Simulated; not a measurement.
# Data sheet: CsCl (DFT)

CsCl:
```cif
data_ClCs
_chemical_formula_sum 'Cs1 Cl1'
_space_group_name_H-M_alt 'P 1'
_space_group_IT_number 1
_cell_length_a 4.95416
_cell_length_b 4.95416
_cell_length_c 4.95416
_cell_angle_alpha 60.000
_cell_angle_beta 60.000
_cell_angle_gamma 60.000
loop_
_space_group_symop_operation_xyz
  'x, y, z'
loop_
_atom_site_label
_atom_site_type_symbol
_atom_site_fract_x
_atom_site_fract_y
_atom_site_fract_z
_atom_site_occupancy
Cs1 Cs 0.00000 0.00000 0.00000 1
Cl1 Cl 0.50000 0.50000 0.50000 1
```

Space group Fm-3m (No. 225), rock salt; conventional cell a = b = c = 7.006 Å, α = β = γ = 90.00°.

Method: the unnamed program at the r²SCAN level (PAW). Geometry: relaxed at this level of theory. Other levels are named where they apply.

**Cell and energy**

```
Quantity                                                       Value
-----------------------------------------------------  -------------
Volume per atom                                             42.99 Å³
Density                                                   3.25 g/cm³
Formation energy from the elements (no fitted shifts)  -2.19 eV/atom
```

**Electronic structure**

```
Item                                                                             Result
------------------------------------------------  -------------------------------------
Band gap                                          5.48 eV (smallest direct gap 5.51 eV)
Valence-band maximum                                                               at X
Conduction-band minimum                                                            at Γ
Electron effective mass                                             0.42 mₑ (isotropic)
Electron effective mass with spin–orbit coupling                    0.42 mₑ (isotropic)
Hole effective mass with spin–orbit coupling         1.4, 1.4, 11 mₑ (principal values)
HSE06 gap on the r²SCAN cell                                                    6.17 eV
Gap with spin–orbit coupling                                                    5.41 eV
```

**Mechanics**

```
Item                                  Result
----------------------------------  --------
Bulk modulus (Birch–Murnaghan fit)  14.3 GPa
Pressure derivative B′                   5.2
```

**Charges**

```
Quantity                      Value
-------------  --------------------
Bader charges  Cs +0.86, Cl -0.86 e
```

The first step of the workflow began from a Materials Project structure, measured or hypothetical; the Crystallography Open Database files this formula in space group No. 225, but the cells were not matched. It is not the phase usual at ambient conditions (space group No. 221). The r²SCAN relaxation kept the symmetry of its start; whether a distortion lowers the energy is not shown. The references are the lowest solids computed at this level, not always the standard phases (solids in place of the gases). Spin–orbit coupling is left out wherever it is not named.

Potentials: the earlier of the program's two PAW sets. The files were generated under PBE; for other functionals the program regenerates the frozen cores, and for LDA and PBEsol the local potential too.
